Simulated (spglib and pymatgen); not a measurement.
Space group C2/m (No. 12); a = 11.6259 Å, b = 3.7103 Å, c = 4.8720 Å, α = 90.00°, β = 99.50°, γ = 90.00°

```csv
atom,site,symmetry,x,y,z
Co,2a,2/m,0.0000,0.0000,0.0000
Co,2c,2/m,0.5000,0.5000,0.5000
Co,4i,m,0.1956,0.0000,0.3254
Ge,4i,m,0.3163,0.5000,0.1817
Ge,4i,m,0.0698,0.5000,0.2824
```

Task: Which lines does a powder of this crystal give with neutron radiation (λ = 1.5401 Å)?

Result: Simulated powder pattern, neutron, λ = 1.5401 Å (kinematic, ideal powder, no thermal factors, coherent scattering alone; the 30 strongest lines at most, above 1 %, up to 2θ = 90°):

| 2θ (°) | d (Å) | I/Imax (%) | hkl |
|---|---|---|---|
| 30.62 | 2.916 | 22 | (-1 1 1) |
| 32.18 | 2.778 | 71 | (111) |
| 33.62 | 2.662 | 100 | (310)+(-4 0 1) |
| 36.62 | 2.451 | 35 | (-3 1 1) |
| 37.39 | 2.403 | 33 | (002) |
| 39.11 | 2.301 | 39 | (401) |
| 43.11 | 2.096 | 21 | (202) |
| 46.50 | 1.951 | 92 | (510) |
| 46.75 | 1.941 | 53 | (112) |
| 47.95 | 1.895 | 87 | (-3 1 2) |
| 49.05 | 1.855 | 68 | (020) |
| 60.78 | 1.522 | 35 | (-4 2 1) |
| 63.26 | 1.468 | 28 | (022) |
| 64.26 | 1.448 | 20 | (-3 1 3) |
| 64.45 | 1.444 | 35 | (421) |
| 64.99 | 1.433 | 23 | (800) |
| 65.08 | 1.432 | 24 | (113) |
| 65.68 | 1.420 | 37 | (512) |
| 67.33 | 1.389 | 21 | (222) |
| 68.54 | 1.368 | 18 | (-7 1 2) |
| 68.75 | 1.364 | 14 | (-4 2 2) |
| 70.68 | 1.331 | 24 | (-8 0 2) |
| 78.52 | 1.217 | 29 | (-2 0 4) |
| 80.96 | 1.186 | 16 | (131) |
| 83.43 | 1.157 | 14 | (223) |
| 84.05 | 1.150 | 16 | (802) |
| 85.52 | 1.134 | 33 | (820) |
| 86.10 | 1.128 | 23 | (911) |
| 86.87 | 1.120 | 15 | (114) |
| 87.71 | 1.111 | 17 | (622) |

Coordinates from mp-21237 of the Materials Project (computed, not measured). (spglib and pymatgen; tolerance 0.01 Å.)
